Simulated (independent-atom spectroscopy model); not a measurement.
# X-ray fluorescence of Na₃MoO₃F₃

Material: Na₃MoO₃F₃, density 3.367 g/cm³ (from a cell in the Crystallography Open Database). Simulated primary fluorescence of a thick homogeneous sample (Sherman equation, xraylib cascade cross sections); no secondary enhancement or detector response. Only a fixed set of main lines is modelled (Kα, Kβ; from Sc Lℓ, Lη, Lα, Lβ1-4,6,15, Lγ1-3; from Gd Mα and Mβ, which are rough), and Siegbahn partners within 80 eV are merged at their weighted mean. Lines under 1 keV or 0.3 % are left out.

Conditions: 30 keV photons, incidence 45°, take-off 45° from the surface.

```tsv
energy (keV)	assignment	relative intensity	depth (μm)
17.374	Mo Kα2	52.1	110
17.479	Mo Kα1	100.0	110
19.601	Mo Kβ1,3	29.0	130
19.965	Mo Kβ2	4.5	130
```

The depth is the 1/e sampling depth of each line in this geometry.

No peak is listed for Na, O, F: its lines are not excited, lie outside the range or fall under the cut.
